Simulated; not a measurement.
Cr3GeN (space group P-42_1m)

```xyz
10
Lattice="5.2357 0.0000 0.0000 0.0000 5.2357 0.0000 0.0000 0.0000 3.9410" Properties=species:S:1:pos:R:3 pbc="T T T"
Cr     1.0791     3.6970     3.6390
Cr     3.6970     4.1565     0.3020
Cr     4.1565     1.5387     3.6390
Cr     1.5387     1.0791     0.3020
Cr     2.6178     2.6178     1.9705
Cr     0.0000     0.0000     1.9705
Ge     0.0000     2.6178     1.7496
Ge     2.6178     0.0000     2.1914
N      0.0000     0.0000     0.0000
N      2.6178     2.6178     0.0000
```

The slice is a (010) plane (indices of the conventional cell) through the point (0.000, 0.000, 0.000) (fractional), spanned by u = [001] and v = [100] in vectors of this cell: u (3.94 Å) and v (5.24 Å, at 90° to u). It covers one period; positions are fractions (u, v).

These are PBEsol (plane waves to 420 eV, PAW, scalar-relativistic) values and carry that method's errors. k mesh 9×9×12. Near the nuclei the fields are pseudised (PAW); where an atom keeps semicore shells as valence, they peak there. Cr3GeN was relaxed with its symmetry unable to fall. Relaxed Cr3GeN ends with moments of both signs. The run did not keep the moments it started from; other starting orders were not tried.

**Question.** What is the ELF at the density minimum of the shortest Cr–N line in this plane (1.97 Å)?

**Answer.** 0.2.

**Question.** What is the valence density on the shortest Cr–N line in this plane (1.97 Å), at its minimum between the atoms?

**Answer.** 0.69 e/Å³.

**Question.** Sketch the valence electron density on this plane as a map.

**Answer.** 
```
v \ u  0.00  0.17  0.33  0.50  0.67  0.83
-----  ----  ----  ----  ----  ----  ----
0.92    0.4   0.0   0.1   0.9   0.1  -0.1
0.83   -0.2  -0.4  -0.5  -0.2  -0.5  -0.4
0.75   -0.5  -0.6  -0.6  -0.5  -0.6  -0.6
0.67   -0.5  -0.6  -0.5  -0.3  -0.3  -0.6
0.58   -0.6  -0.6  -0.3   0.7   0.3  -0.5
0.50   -0.7  -0.6  -0.2   1.5   0.9  -0.4
0.42   -0.6  -0.6  -0.3   0.7   0.3  -0.5
0.33   -0.5  -0.6  -0.5  -0.3  -0.3  -0.6
0.25   -0.5  -0.6  -0.6  -0.5  -0.6  -0.6
0.17   -0.2  -0.4  -0.5  -0.2  -0.5  -0.4
0.08    0.4   0.0   0.1   0.9   0.1  -0.1
0.00    0.5   0.1   0.4   1.4   0.4   0.1
```

Values: log₁₀ of the valence density in e/Å³. The scale is logarithmic, as a density can span decades between atoms and voids.
